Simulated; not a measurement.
ZrSiO in space group P4/nmm (No. 129; Zr on 2c, Si on 2a, O on 2c) at seven volumes, LDA in a plane-wave PAW code, shape and atoms relaxed at each. One row is withheld.

```tsv
V (Å³/atom)	P (GPa)
11.564	22.75
11.946	13.91
12.327	6.39
12.708	0.00
13.089	?
13.471	-10.00
13.852	-13.86
```

Q: Fit the shown pressures and predict the withheld one.

A: P = (3/2)B₀(x^(7/2) − x^(5/2))[1 + (3/4)(B′ − 4)(x − 1)] with x = (V₀/V)^(2/3). Least squares on the six rows gives V₀ = 12.709 Å³/atom, B₀ = 195 GPa, B′ = 4.46. At V = 13.089, x = 0.9806 and P = -5.38 GPa. The run itself gave -5.43 GPa.

The first step of the workflow began from a Materials Project structure, measured or hypothetical; the Crystallography Open Database copy checked does not list it. Its standing as an ambient phase is unchecked. The LDA relaxation kept the symmetry of its start; of distortions, only those at the zone centre were tested. The run is not spin-polarised.

Potentials: the later of the program's two PAW sets.
